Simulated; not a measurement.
Al₂O₃ in space group R-3 (No. 148; Al on 3a, Al on 3b, Al on 6c, O on 18f) under volume change, the unnamed program at the PBEsol level (PAW), shape and atoms relaxed at each volume.

```tsv
V (Å³/atom)	E − E(relaxed) (meV/atom)	P (GPa)	gap on the k-mesh (eV)
8.183	51.9	22.26	6.73
8.453	21.8	13.66	6.44
8.723	5.2	6.30	6.14
8.993	0.0	0.00	5.83
9.263	4.7	-5.39	5.53
9.532	17.7	-9.99	5.23
9.802	37.9	-13.91	4.95
```

Question: What does a third-order Birch–Murnaghan fit give for V₀, B₀ and B′?

Answer: V₀ = 8.99 Å³/atom, B₀ = 194 GPa, B′ = 4.2.

Question: How does the gap respond to pressure near equilibrium?

Answer: dE_g/d ln V ≈ -10.0 eV, so dE_g/dP = −(dE_g/d ln V)/B₀ ≈ 51 meV/GPa (for the gap sampled on this mesh).

The workflow started from a Materials Project entry (that database holds measured and hypothetical structures alike); the Crystallography Open Database copy checked does not list it. It is not the phase usual at ambient conditions (space group No. 167). The cell was relaxed with PBEsol under the symmetry of its start; its stability against distortions is not shown here.

Potentials: the earlier of the program's two PAW sets. The files were generated under PBE; for other functionals the program regenerates the frozen cores, and for LDA and PBEsol the local potential too.
